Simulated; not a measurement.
BaGaHO₂:
```xyz
5
Lattice="3.9758 0.0000 0.0000 0.0000 3.9758 0.0000 0.0000 0.0000 3.8471" Properties=species:S:1:pos:R:3 pbc="T T T"
Ba     1.9879     1.9879     1.9235
Ga     0.0000     0.0000     0.0000
O      1.9879     0.0000     0.0000
O      0.0000     1.9879     0.0000
H      0.0000     0.0000     1.9235
```

The unnamed program at the PBEsol level (PAW) gives a gap of 0.35 eV without spin–orbit coupling, maximum at A, minimum at Z.

### Question
What happens when spin–orbit coupling is switched on?

### Answer
The gap hardly moves, to 0.35 eV; maximum at A, minimum at Z.

### Question
Give the electron effective mass with spin–orbit coupling.

### Answer
0.068, 0.18, 0.18 mₑ (principal values).

Space group P4/mmm. The start of the workflow was typed in or built on a structure type; neither database checked (COD, Materials Project) lists it. Whether it is the stable phase at ambient conditions was not checked. The PBEsol relaxation kept the symmetry of its start; phonons show weakly imaginary modes.

Potentials: the earlier of the program's two PAW sets. The files were generated under PBE; for other functionals the program regenerates the frozen cores, and for LDA and PBEsol the local potential too.
